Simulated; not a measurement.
## Energy landscape of RbBr

4 relaxations of RbBr ended in 3 distinct structures. These are PBEsol (plane waves to 420 eV, PAW, scalar-relativistic) values and carry that method's errors.

```csv
#,space group,Pearson,type,E − E(lowest) (eV/atom),V (Å³/atom),"gap (eV, no SOC)",coordination,runs ending here
1,Fm-3m,cF8,rock salt type,0.000,40.06,4.22,"Rb 6 (octahedral), Br 6 (octahedral)",1
2,Pm-3m,cP2,CsCl type,0.027,33.78,4.04,"Rb 8 (cubic), Br 8 (cubic)",1
3,F-43m,cF8,zinc blende type,0.113,55.74,4.16,"Br 4 (tetrahedral), Rb 4 (tetrahedral)",2
```

Coordination numbers (neighbours up to the widest gap in distance over summed covalent radii, below 1.35; n+m marks a second, longer set; metal–metal contacts left out). Fm-3m, cF8, rock salt type is the lowest of the structures calculated here.

RbBr is taken in the cubic space group Fm-3m (No. 225), the rock salt structure, Pearson symbol cF8. Conventional cell: a = 6.8433 Å, b = 6.8433 Å, c = 6.8433 Å, α = 90.00°, β = 90.00°, γ = 90.00°. Rb on 4a is coordinated by 6 Br at 3.422 Å (octahedral). Br on 4b has 6 Rb at 3.422 Å (octahedral). (Neighbours: up to the widest gap in distance over summed covalent radii, below 1.35, at either atom; cation-cation and far metal-metal contacts left out.)
(The calculation used a cell of 2 atoms; values per cell refer to that cell.)

Each run could gain symmetry but not lose that of its start, so entries can be saddle points. From databases, or of a type measured for this composition: Fm-3m, cF8, rock salt type; the others are generated cells (placed on structure types, drawn at random, substituted or restacked) that were not matched to a known phase here. Static energies at zero pressure. No spin polarisation in the result.
